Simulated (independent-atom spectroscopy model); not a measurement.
Model calculation of the refractive index n = 1 − δ + i β from Henke atomic scattering factors, independent atoms; the tables cover 30 eV to 30 keV.

The intended calculation: MgCo₂O₄, density 5.185 g/cm³, photon energy 4510.8 eV.

Task: This was typed. What does the program do?

```yaml
formula: MgCo2O4
density: -5.185   # g/cm3
photon_energy: 4510.8   # eV
```

Result: It refuses the input: density must be positive. The density has a minus sign. The sound input gives δ = 5.002e-05 and β = 1.771e-06.
